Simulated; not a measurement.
# BaErO4: competing structures

Level of theory: DFT PBE, scalar-relativistic, plane waves, PAW, and for the lanthanide a 4f-in-core norm-conserving potential. Settings: cutoff 770 eV, Γ-centred meshes spaced at most about 0.3 Å⁻¹, and about 0.25 Å⁻¹ or finer for metals (2π included), Gaussian smearing. No spin polarisation.

Formation energies are uncorrected and refer to the elements' standard structures at the same level (O₂ as a molecule).

All energies are static (0 K, no zero-point motion). The comparison covers the computed candidates alone. In P-6m2 at 15.0 Å³/atom, P4/mmm, F-43m, P-6m2 at 14.3 Å³/atom an odd number of valence electrons (the lanthanide is held trivalent, its 4f shell in the core) allows no gap without spin; another valence of the lanthanide, a larger cell or a magnetic state could open one.

Invented guesses were relaxed alike, and ends that match in structure were merged. ΔE counts from the first row. Coordination counts O atoms around Ba and Er (those within 1.25 times the shortest such distance or 1.15 times the sum of covalent radii, 1.27 where that leaves under three; a plus sign parts nearer from farther groups). The ends were matched against large subsets of the Crystallography Open Database and the Materials Project, so a missing match doesn't prove that a structure is unreported.

```tsv
#	reached from	type and space group	atoms	Å³/atom	coordination	ΔE (meV/atom)	gap on mesh (eV)	in databases
1	TmAlCu4 type (P-6m2)	P-6m2 (No. 187)	6	15.0	Ba 15, Er 6	0	0.00	no match
2	random cell	P4/mmm (No. 123)	6	41.6	Ba 2+2, Er 2	364	0.00	no match
3	MgInCu4 type (F-43m)	F-43m (No. 216)	6	12.7	Ba 12, Er 12	498	0.00	no match
4	TbBeCu4 type (P-6m2)	P-6m2 (No. 187)	6	14.3	Ba 6+3, Er 3+12	1027	0.00	no match
```

The lowest: Space group P-6m2 (No. 187), hexagonal, a = 5.613 Å, c = 3.297 Å. Ba is surrounded by 3 Er at 3.24 Å, 15 O at 3.24–3.26 Å and 2 Ba at 3.30 Å; Er has 6 O at 2.22 Å, 3 O at 3.24 Å and 3 Ba at 3.24 Å; O on a site of symmetry -6m2 has 6 O at 2.41 Å, 3 Er at 3.24 Å and 3 Ba at 3.24 Å; O on a site of symmetry mm2 has 2 Er at 2.22 Å, 2 O at 2.41 Å, 2 O at 2.58 Å, 2 O at 3.04 Å and 4 Ba at 3.26 Å. Its energy over the elements is −1.03 eV/atom. It lies below the elements, which doesn't yet make it stable against other compounds or structures. An observed structure of this formula, if there is one, may be missing.

```cif
data_structure
_symmetry_space_group_name_H-M 'P-6m2'
_symmetry_Int_Tables_number 187
_cell_length_a 5.6134
_cell_length_b 5.6134
_cell_length_c 3.2972
_cell_angle_alpha 90.000
_cell_angle_beta 90.000
_cell_angle_gamma 120.000
_cell_volume 89.97
loop_
_atom_site_label
_atom_site_type_symbol
_atom_site_symmetry_multiplicity
_atom_site_Wyckoff_symbol
_atom_site_fract_x
_atom_site_fract_y
_atom_site_fract_z
_atom_site_occupancy
Ba1 Ba 1 a 0.00000 0.00000 0.00000 1
Er1 Er 1 c 0.33333 0.66667 0.00000 1
O1 O 1 e 0.66667 0.33333 0.00000 1
O2 O 3 k 0.02747 0.51374 0.50000 1
```

The second: Space group P4/mmm (No. 123), tetragonal, a = 6.629 Å, c = 5.675 Å. Ba has 2 O at 2.17 Å and 2 O at 3.50 Å; around Er lie 2 O at 2.11 Å; around O on its first site lie 1 O at 1.45 Å and 1 Er at 2.11 Å; O on its second site is surrounded by 1 O at 1.32 Å and 1 Ba at 2.17 Å. Counting O atoms around Ba and Er, the first has Ba 15, Er 6 and the second has Ba 2+2, Er 2. The second holds O–O pairs (shortest 1.32 Å, as in superoxide); in the first the shortest O–O distance is 2.41 Å. Cells relaxed within their symmetry can be saddle points.

```xyz
6
Lattice="6.6293 0.0000 0.0000 0.0000 6.6293 0.0000 0.0000 0.0000 5.6745" Properties=species:S:1:pos:R:3 pbc="T T T"
Ba    3.3147    3.3147    2.8373
Er    0.0000    0.0000    2.8373
O     0.0000    0.0000    4.9514
O     0.0000    0.0000    0.7231
O     3.3147    3.3147    5.0122
O     3.3147    3.3147    0.6623
```

Some candidate types were left out of the draw beforehand, so a known form may be missing.

The lanthanide is trivalent by construction, without f bands, f moments or other valences. The reference runs of the other elements, and any phases without the lanthanide, used 420 eV, which shifts energies against them by under 10 meV/atom. The lanthanide's reference is the lowest of its hcp, dhcp and fcc cells.
